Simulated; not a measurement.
C (diamond, Fd-3m) under volume change, plane-wave PAW PBE, scaled uniformly.

| V (Å³/atom) | E − E(relaxed) (meV/atom) | P (GPa) | gap on the k-mesh (eV) |
|---|---|---|---|
| 5.182 | 72.2 | 48.56 | 4.35 |
| 5.353 | 30.5 | 30.03 | 4.28 |
| 5.524 | 7.3 | 13.96 | 4.21 |
| 5.695 | 0.0 | 0.02 | 4.14 |
| 5.866 | 6.6 | -12.10 | 4.08 |
| 6.036 | 25.2 | -22.61 | 4.02 |
| 6.207 | 54.3 | -31.74 | 3.96 |

**Question.** What does a third-order Birch–Murnaghan fit give for V₀, B₀ and B′?

**Answer.** V₀ = 5.70 Å³/atom, B₀ = 432 GPa, B′ = 3.7.

**Question.** How does the gap respond to pressure near equilibrium?

**Answer.** dE_g/d ln V ≈ -2.1 eV, so dE_g/dP = −(dE_g/d ln V)/B₀ ≈ 5.0 meV/GPa (for the gap sampled on this mesh).

The PBE relaxation kept the symmetry of its start.

Potentials: the later of the program's two PAW sets.
